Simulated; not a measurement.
The relaxed structure here is a generated cell of GaAs: the first start was made by placing the elements on the sites of a structure type, and the end was not matched to a known phase here, so it may be hypothetical. Known forms of GaAs include space group No. 216.

The end point of a relaxation of GaAs. Level of theory: r2SCAN (plane waves to 500 eV, PAW, scalar-relativistic).

```xyz
4
Lattice="5.2230 0.0000 0.0000 0.0000 5.2230 0.0000 0.0000 0.0000 2.7781" Properties=species:S:1:pos:R:3 pbc="T T T"
Ga     2.6115     2.6115     1.3890
Ga     0.0000     0.0000     1.3890
As     2.6115     0.0000     0.8770
As     0.0000     2.6115     1.9011
```

Problem. Find the space group and the Wyckoff positions (tolerance 0.01 Å).

Solution. Space group P4/nmm, origin choice 1 (No. 129); a = 5.2230 Å, b = 5.2230 Å, c = 2.7781 Å, α = 90.00°, β = 90.00°, γ = 90.00°

```tsv
atom	site	symmetry	x	y	z
Ga	2b	-4m2	0.5000	0.5000	0.5000
As	2c	4mm	0.5000	0.0000	0.3157
```

Problem. Give the shortest distances between elements (the closest pairs, up to four, under 3.6 Å).

Solution. As–Ga 2.66 Å; Ga–Ga 2.78 Å; As–As 2.78 Å.

* **Volume per atom**: 18.95 Å³
* **Band gap**: zero (metallic)
* **Density of states at the Fermi level**: about 0.25 states/eV/atom (0.05 eV Fermi–Dirac broadening, 9×9×17 k-mesh)

No spin polarisation in the result.

The run could not lose the symmetry of its start, so the end can be a saddle point.

It was reached from a disturbed copy of a P4/mmm (No. 123) cell, against which it lies -0.26 eV/atom.
